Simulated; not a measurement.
CaGe$_{2}$Pb$_{2}$ in the program, settings compared

Launch command:

```bash
dft run input.yaml --threads 1 --pin off --max-ram 2560MiB --backend cpu --events-out ev --progress --plain --runs-dir out
```

input.yaml:

```yaml
crystal:
  lattice:
    - [0.0, 4.618953, 0.0]
    - [4.618953, 0.0, 0.0]
    - [2.309476, 2.309476, -5.951976]
  atoms:
    - { symbol: Ge, position: [0.386, 0.386, 0.228] }
    - { symbol: Ge, position: [0.614, 0.614, 0.772] }
    - { symbol: Ca, position: [0.0, 0.0, 0.0] }
    - { symbol: Pb, position: [0.75, 0.25, 0.5] }
    - { symbol: Pb, position: [0.25, 0.75, 0.5] }
  symmetry: { tolerance: 0.0003 }
kpoints:
  mp_grid: { grid: [4, 4, 4], shift: [0, 0, 0] }
magnetization:
  spin_polarized: false
scf:
  occupations: { method: fermi_dirac }
hamiltonian:
  pseudopotentials: { kind: paw }
  xc: r2scan
basis:
  ecutwfc: 500
output:
  forces: true
  stress: true
  eigenvalues: true
  write_density: true
  write_potential: true
  elf: true
  volumetric_format: npy
relax:
  max_steps: 40
  cell: {}
```

Origin of the cell: a known structure type with other elements, at an estimated volume, so it need not be a known compound.

The smearing width isn't typed, so it takes its default of 0.1 eV.

Output of this run (shortened):

```
Pseudopotentials: kind: paw
Pseudopotential: Ge, paw, valence charge 14, recommended cutoff 500 eV (meta_gga), Ge.paw
Pseudopotential: Ca, paw, valence charge 10, recommended cutoff 500 eV (meta_gga), Ca.paw
Pseudopotential: Pb, paw, valence charge 14, recommended cutoff 500 eV (meta_gga), Pb.paw
Functional definition: r2SCAN
  exchange = r2scan_x(k0 = k0, k1 = k1, a1 = a1)
  correlation = r2scan_c
Crystal: 5 atoms, lattice volume = 126.984 Å³
Basis set: ecut = 500 eV, 3225 PW (Γ), exchange–correlation on 144×144×200 points (64 copies of the dense FFT grid, shifted against one another)
Bands: 40, of which v1, the nominal top of the filled ones, is band 33 counted from 1 (32 counted from 0)
Symmetry: 16 space group operations
[… 11 lines left out …]
Initial density: superposition of atomic densities (neutral atoms: chi_scale 0, normalization atom), corrected by the library's trained network
Functional: x = r2scan, c = r2scan; τ floored in thin density (d = 2e-4 eV/Å³)
SCF iter   1: F=—  HF=-34268.789795 eV  Δρ=8.34e-3  dr2=1.42e-1  dr2_τ=1.32e-2  defer=1
SCF iter   2: F=—  HF=-34268.832666 eV  Δρ=4.50e-3  dr2=6.34e-2  dr2_τ=3.58e-4  defer=2
SCF iter   3: F=—  HF=-34268.823514 eV  Δρ=2.07e-3  dr2=1.56e-2  dr2_τ=1.62e-4  defer=2
SCF iter   4: F=—  HF=-34268.821297 eV  Δρ=8.55e-4  dr2=1.42e-3  dr2_τ=4.21e-5  defer=2
SCF iter   5: F=—  HF=-34268.821438 eV  Δρ=2.74e-4  dr2=1.67e-4  dr2_τ=2.97e-6  defer=2
SCF iter   6: F=—  HF=-34268.821499 eV  Δρ=9.27e-5  dr2=1.77e-5  dr2_τ=1.97e-7  defer=2
SCF iter   7: F=—  HF=-34268.821503 eV  Δρ=2.81e-5  dr2=2.25e-6  dr2_τ=4.25e-8  defer=2
SCF iter   8: F=—  HF=-34268.821503 eV  Δρ=1.03e-5  dr2=4.40e-7  dr2_τ=3.58e-9  defer=2
SCF iter   9: F=-34268.821504 eV  HF=-34268.821504 eV  Δρ=3.20e-6  dr2=2.46e-8  dr2_τ=9.73e-10
relax step   1: F+E_penalty+E_count = -34268.821504 eV  Δ(F+E_penalty+E_count) = +0.000e0 eV  max|allowed force component| = 2.100e0 eV/Å  Δτ_max = 0.0000 Å  P = +8.404 GPa  Ω = 126.984 Å³  ( […]
relax step   2: F+E_penalty+E_count = -34269.556105 eV  Δ(F+E_penalty+E_count) = -7.346e-1 eV  max|allowed force component| = 3.482e-1 eV/Å  Δτ_max = 0.1950 Å  P = +0.231 GPa  Ω = 142.240 Å³ […]
relax step   3: F+E_penalty+E_count = -34269.573641 eV  Δ(F+E_penalty+E_count) = -1.754e-2 eV  max|allowed force component| = 1.482e-1 eV/Å  Δτ_max = 0.0203 Å  P = -0.082 GPa  Ω = 142.861 Å³ […]
relax step   4: F+E_penalty+E_count = -34269.581000 eV  Δ(F+E_penalty+E_count) = -7.359e-3 eV  max|allowed force component| = 1.130e-1 eV/Å  Δτ_max = 0.0140 Å  P = -0.115 GPa  Ω = 142.813 Å³ […]
relax step   5: F+E_penalty+E_count = -34269.607787 eV  Δ(F+E_penalty+E_count) = -2.679e-2 eV  max|allowed force component| = 2.661e-2 eV/Å  Δτ_max = 0.0729 Å  P = -0.068 GPa  Ω = 141.572 Å³ […]
relax step   6: F+E_penalty+E_count = -34269.605871 eV  Δ(F+E_penalty+E_count) = +1.916e-3 eV  max|allowed force component| = 9.278e-2 eV/Å  Δτ_max = 0.0267 Å  P = +0.070 GPa  Ω = 140.760 Å³ […]
relax step   7: F+E_penalty+E_count = -34269.609061 eV  Δ(F+E_penalty+E_count) = -1.274e-3 eV  max|allowed force component| = 1.463e-2 eV/Å  Δτ_max = 0.0065 Å  P = +0.015 GPa  Ω = 141.112 Å³ […]
relax step   8: F+E_penalty+E_count = -34269.609027 eV  Δ(F+E_penalty+E_count) = +3.482e-5 eV  max|allowed force component| = 2.895e-3 eV/Å  Δτ_max = 0.0025 Å  P = -0.055 GPa  Ω = 141.302 Å³ […]
relax step   9: F+E_penalty+E_count = -34269.609080 eV  Δ(F+E_penalty+E_count) = -1.882e-5 eV  max|allowed force component| = 3.686e-4 eV/Å  Δτ_max = 0.0016 Å  P = +0.000 GPa  Ω = 141.149 Å³ […]
relax step  10: F+E_penalty+E_count = -34269.611792 eV  Δ(F+E_penalty+E_count) = -2.712e-3 eV  max|allowed force component| = 2.406e-4 eV/Å  Δτ_max = 0.0000 Å  P = +0.008 GPa  Ω = 141.149 Å³  stress off target by 1.52e-2 GPa […]
SCF 10 converged in 8 iterations: F = -34269.611792 eV  dr2 = 7.47e-12
basis re-selected at this cell: Δ(F+E_penalty+E_count) = -2.712e-3 eV, ΔP = +0.008 GPa vs the last step (what re-selecting the basis moved, of the pressure what is left beyond the Pulay corre […]
SCF converged after 8 iterations
Free energy (F): -34269.611792 eV
Harris-Foulkes:  -34269.611792 eV  (|F-HF|=1.46e-11)
Internal energy: -34269.547128 eV  (E = F + TS)
E sigma→0 (E₀):  -34269.579460 eV
Entropy (-TS):   -0.064664 eV (-12.933 meV/atom)
Fermi energy:    9.134878 eV
--- Per-component energies (eV) ---
  E_band       = -579.360174
  E_kinetic    = 1074.444765
  E_local      = -8035.240423  (includes V_loc(G=0)·N_el)
  E_nonlocal   = 1599.063085
  E_hartree    = 3375.928901
  E_xc         = -690.413504
  E_vxc        = -619.534568  (∫ρ·V_xc dr)
  E_paw        = -25794.987993  (= ΣΔE_a)
  E_vpaw       = -1391.261663  (= ΣTr[D̂ρ^β])
  E_aug_tail   = 0.000063  (compensation charges beyond the density's cutoff)
  E_vtau       = 41.310788  (kinetic-family band-sum trace: ∫τ·v_τ [+ j·A + Jᵃ·Aᵃ] dr)
  E_ewald      = -5797.880830
  E_core_change = -0.461192  (= ΣΔE_core)
  E_smearing   = -0.064664  (= −TS)
  Σ components = -34269.611792   (vs F -34269.611792, Δ=0.00e0)
--- Forces (eV/Å), atoms counted from 1 ---
  atom   1  Ge    -0.000000    -0.000000    -0.000241
  atom   2  Ge     0.000000     0.000000     0.000241
  atom   3  Ca     0.000000     0.000000     0.000000
  atom   4  Pb     0.000000    -0.000000     0.000000
  atom   5  Pb     0.000000     0.000000    -0.000000
  max |Σ_I F_I| component: 0.0 eV/Å
--- Stress (GPa, compression-positive) ---
        0.004681      -0.000000       0.000000
       -0.000000       0.004681       0.000000
        0.000000       0.000000       0.015204
  P = ⅓ Tr σ = 0.0082 GPa (0.082 kbar)
--- Relaxed structure (9 steps of the walk, 7 accepted, 1 SCFs on fresh bases) ---
  F+E_penalty+E_count = -34269.611792 eV   max|allowed force component| = 2.406e-4 eV/Å   (the final SCF, on the basis selected at the relaxed cell)
  cell:  # Å, volume = 141.1491 Å³
    - [-4.081e-15, 4.626428, -1.943e-7]
    - [4.626428, -4.081e-15, -1.943e-7]
    - [2.313214, 2.313214, -6.594569]
  atoms:
    - { symbol: Ge, position: [0.408666, 0.408666, 0.182668] }
    - { symbol: Ge, position: [0.591334, 0.591334, 0.817332] }
    - { symbol: Ca, position: [0.0, 0.0, 0.0] }
    - { symbol: Pb, position: [0.750000, 0.250000, 0.5] }
    - { symbol: Pb, position: [0.250000, 0.750000, 0.5] }
```

The same input was run again with these changes:

1. `basis.xc_grid` default → 1; `relax.f_tol` default → 0.001; `relax.max_displacement` default → 0.1
2. `scf.initial_density.chi_scale` default → 0.1; `scf.mixing.preconditioner` default → ldos
3. `kpoints.mp_grid.grid` [4, 4, 4] → [2, 2, 2]; `scf.mixing.algorithm` default → msr1; `scf.mixing.beta` default → 0.5
4. `crystal.lattice` scaled; `scf.max_iter` default → 60

| run | end | SCF iterations | volume (Å³/atom) | max force component (eV/Å) | gap on mesh (eV) | moment (μB) | ΔE(σ→0) (meV/atom) |
| --- | --- | --- | --- | --- | --- | --- | --- |
| base | converged | 83 | 28.23 | 0.000 | none | – | 0 |
| 1 | converged | 124 | 28.23 | 0.001 | none | – | 0.06 |
| 2 | converged | 70 | 28.23 | 0.000 | none | – | 0.00 |
| 3 | converged | 87 | 27.59 | 0.001 | none | – | -109.48 |
| 4 | converged | 171 | 28.24 | 0.002 | none | – | – |

Energies are compared only where functional, datasets, charge and starting cell are the same.

Run 3 relaxed to another structure than the base run, so its differences aren't those of the setting alone.

Not properties of the system: run 3 (too coarse or loose: `kpoints.mp_grid.grid` = [2, 2, 2]).

Caveats of the base run: no dispersion correction, so spacings can come out too large where layers or molecules are weakly bound; no spin-orbit coupling, though heavy elements are present; the k mesh is coarse if the cell is a metal; the relaxation held the start's symmetry, so the end may be a saddle point.

The base run ran for 61 s on 1 thread of Intel(R) Xeon(R) 6975P-C (Granite Rapids) (shared host), peak memory 0.8 GiB, from the program's own first density.
